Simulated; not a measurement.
### Question
CaGaN in space group P4/nmm (No. 129; Ca on 2c, Ga on 2c, N on 2c) is relaxed with r²SCAN (plane waves, PAW). What lattice parameters of the conventional cell result?

### Answer
a = 3.558 Å, c = 7.513 Å.

### Question
Give the free coordinates with the occupied sites.

### Answer
In one choice of origin and axes:

```json
[
 {"atom": "Ca", "site": "2c", "symmetry": "4mm", "x": "0.0000", "y": "0.5000", "z": "0.3513"},
 {"atom": "Ga", "site": "2c", "symmetry": "4mm", "x": "0.5000", "y": "0.0000", "z": "0.0826"},
 {"atom": "N", "site": "2c", "symmetry": "4mm", "x": "0.5000", "y": "0.0000", "z": "0.3277"}
]
```

### Question
Is it a metal or does it have a gap at this level?

### Answer
No gap at this level.

The first step of the workflow began from a Materials Project structure, measured or hypothetical; the Crystallography Open Database files this formula in space group No. 129, but the cells were not matched. Whether it is the stable phase at ambient conditions was not checked. The r²SCAN relaxation kept the symmetry of its start; its stability against distortions is not shown here. Spin–orbit coupling is left out wherever it is not named.

Potentials: the later of the program's two PAW sets.
